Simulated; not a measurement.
The relaxed structure here is a generated cell of Ba: the first start was made by placing the elements on the sites of a structure type, and the end was not matched to a known phase here, so it may be hypothetical. Known forms of Ba include space group No. 229.

A relaxed structure of Ba. Computed with r2SCAN (plane waves to 500 eV, PAW, scalar-relativistic).

```
CELL_PARAMETERS angstrom
      7.31656     0.00000     0.00000
     -3.65828     6.33633     0.00000
      0.00000     0.00000     4.28891
ATOMIC_POSITIONS crystal
  Ba 0.00000 0.00000 0.00000
  Ba 0.33333 0.66667 0.50000
  Ba 0.66667 0.33333 0.50000
```

Q: Find the space group and the Wyckoff positions (tolerance 0.01 Å).

A: Space group P6/mmm (No. 191); a = b = 7.317 Å, c = 4.289 Å, α = β = 90.00°, γ = 120.00°

```json
[
 {"atom": "Ba", "site": "1a", "symmetry": "6/mmm", "x": "0.0000", "y": "0.0000", "z": "0.0000"},
 {"atom": "Ba", "site": "2d", "symmetry": "-6m2", "x": "0.3333", "y": "0.6667", "z": "0.5000"}
]
```

Q: Give the shortest distances between elements (the closest pairs, up to four, under 3.6 Å).

A: None lies under 3.6 Å; the shortest Ba–Ba distance is 4.22 Å.

The volume per atom is 66.28 Å³. The band gap is no gap (metallic). The density of states at the Fermi level is about 1.6 states/eV/atom (0.05 eV Fermi–Dirac broadening, 8×8×11 k-mesh).

No spin polarisation in the result.

The run could not lower the symmetry of its start; a shaken copy of this end point relaxes with r2SCAN to Im-3m (No. 229), 0.06 eV/atom lower.
